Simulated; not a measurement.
# Pressure against volume in Hf₅Ge₃

The cell was found from a proposed guess, not taken from experiment.

Theory: DFT PBE, scalar-relativistic, plane waves, PAW. Cutoff 420 eV, Γ-centred 6×6×6 mesh (16-atom cell), Gaussian smearing of 0.10 eV, no spin polarisation.

```
Hf Ge
1.0
     7.99482    0.00000    0.00000
    -3.99741    6.92371    0.00000
     0.00000    0.00000    5.56678
Hf Ge
10 6
Direct
  0.74790 0.74790 0.25000
  0.00000 0.25210 0.25000
  0.25210 0.00000 0.25000
  0.33333 0.66667 0.00000
  0.33333 0.66667 0.50000
  0.25210 0.25210 0.75000
  0.00000 0.74790 0.75000
  0.74790 0.00000 0.75000
  0.66667 0.33333 0.50000
  0.66667 0.33333 0.00000
  0.61010 0.00000 0.25000
  0.38990 0.38990 0.25000
  0.00000 0.61010 0.25000
  0.38990 0.00000 0.75000
  0.00000 0.38990 0.75000
  0.61010 0.61010 0.75000
```

The cell was set to several volumes, with shape and atoms relaxed at each where symmetry leaves them free. Pressure is positive in compression, and energies count from the lowest row. No row has a gap on its mesh.

| row | V (Å³/atom) | P (GPa) | ΔE (meV/atom) |
| --- | --- | --- | --- |
| 1 | 16.948 | 21.89 | 141.3 |
| 2 | 17.526 | ? | ? |
| 3 | 18.103 | 9.25 | 31.5 |
| 4 | 18.681 | 4.27 | 7.5 |
| 5 | 19.259 | 0.01 | 0.0 |
| 6 | 19.837 | -3.63 | 6.7 |
| 7 | 20.414 | -6.73 | 25.6 |
| 8 | 21.185 | -10.16 | 66.5 |

Problem. Find B = −V·ΔP/ΔV from rows 4 and 6 and from rows 1 and 3, and from the two its slope B′ and its value B0 at zero pressure.

Solution. Rows 4 and 6 give −(18.681 + 19.837)/2 × (-3.63 − (4.27))/(19.837 − 18.681) = 131.6 GPa at a mean pressure of 0.32 GPa. Rows 1 and 3 give −(16.948 + 18.103)/2 × (9.25 − (21.89))/(18.103 − 16.948) = 191.8 GPa at a mean pressure of 15.57 GPa. So B′ = (191.8 − 131.6)/(15.57 − (0.32)) = 3.95 and B0 = 131.6 − 3.95 × (0.32) = 130.3 GPa. A third-order Birch–Murnaghan fit to all the energies gives B0 = 130.7 GPa and B′ = 4.2.

Problem. Estimate the pressure and energy of row 2.

Solution. From row 5, V0 = 19.259 × (1 + (0.01)/130.3) = 19.260 Å³/atom. Murnaghan's form P = (B0/B′)·[(V0/V)^B′ − 1] gives (130.3/3.95) × [(19.260/17.526)^3.95 − 1] = 14.90 GPa; the computed pressure is 15.08 GPa, so the estimate is off by -0.18 GPa. The work of compression from row 3, with the mean of the two pressures, gives ΔE = 31.5 + (14.90 + 9.25)/2 × (18.103 − 17.526)/160.2 × 1000 = 75.0 meV/atom (1 eV/Å³ = 160.2 GPa); the computed value is 75.1 meV/atom.

These runs have no spin–orbit coupling, which can matter for Hf. All volumes keep the k mesh of the relaxed cell. A later test with randomly moved atoms came back to the same energy, though modes that don't fit the test's cell weren't probed.

Wall times with 16 atoms in the input, where recorded: PBE cell relaxation (2 runs), 68 s to 3.8 min each; PBE fixed-volume relaxation (7 runs), 3.6 to 5 min each. They ran on one thread of AMD EPYC 9R45 (Zen 5). Launch command: `dft run input.yaml --threads 1 --pin off --max-ram 2560MiB --backend cpu --events-out ev --progress --plain --runs-dir out`. Each time covers all that its run computed. The hosts were shared, so the times are rough. The program was a development build.
